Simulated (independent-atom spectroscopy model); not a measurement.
Simulated without chemical shifts from Dirac-Slater cross sections, dipole angular factors and TPP-2M paths; analyser transmission is flat. The TPP-2M gap parameter is set to 0, which shortens the paths if the solid is an insulator. At this photon energy non-dipole terms are ignored and TPP-2M is extrapolated. Listed are full shells bound by more than 14 eV, with kinetic energy above 150 eV and area above 1 % of the strongest (a doublet is listed only if both partners pass the cuts on binding and kinetic energy, and then whole if its stronger partner passes 1 %); Auger lines and the 2s levels of N, O and F are left out, and shallow levels are bands in real solids. Conditions: photon energy 2984.3 eV, 90° between source and analyser; density 4.243 g/cm³.

Q: Which composition gives this spectrum?

```csv
binding energy (eV),relative intensity
18.3,1.4
34.8,2.4
52.7,16.9
91.3,13.9
162.5,6.9
163.6,3.6
230.9,21.6
294.6,8.9
297.3,4.6
378.6,18.0
706.8,78.8
719.9,41.1
844.6,74.0
2472.0,100.0
```

In this model the signal per atom, relative to the largest, is 0.361 for the peak at 378.6, 0.788 for the peak at 706.8, 1.00 for the peak at 2472.0.

A. KFeS₂
B. KFe₂S₃
C. KFe₂S₂
D. K₃FeS₃

A: C. Assignments: 18.3 K 3p, 34.8 K 3s, 52.7 Fe 3p, 91.3 Fe 3s, 162.5 S 2p3/2, 163.6 S 2p1/2, 230.9 S 2s, 294.6 K 2p3/2, 297.3 K 2p1/2, 378.6 K 2s, 706.8 Fe 2p3/2, 719.9 Fe 2p1/2, 844.6 Fe 2s, 2472.0 S 1s. Intensity over signal per atom gives K 18.0/0.361 ≈ 50, Fe 78.8/0.788 ≈ 100, S 100.0/1.00 ≈ 100, in the ratio 1 : 2 : 2.
